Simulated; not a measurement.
### Question
Each is relaxed and computed with an electronic-structure code at the PBEsol level (PAW). Which is the only metal?
A. W2C, P-31m (W on 6k, C on 1a, C on 2d)
B. Mg2C, anti-fluorite
C. WO3, ReO3 type
D. B4C, R-3m (B on 18h, B on 18h, C on 6c, C on 3b)

### Answer
A, W2C, P-31m (W on 6k, C on 1a, C on 2d). W2C: metal; WO3: gap 0.58 eV (indirect); B4C: gap 1.46 eV (indirect); Mg2C: gap 0.69 eV (indirect). Constructed cells (a structure type filled with these elements, in neither database checked): Mg2C, anti-fluorite. Standing as an ambient phase not checked: W2C, P-31m (W on 6k, C on 1a, C on 2d); WO3, ReO3 type; B4C, R-3m (B on 18h, B on 18h, C on 6c, C on 3b). All cells were relaxed under the symmetry of their starts (and spin orders); stability against distortions was not tested throughout. Rows with no word on spin ran without spin polarisation. Spin–orbit coupling is left out wherever it is not named.

Potentials: the later of the program's two PAW sets.
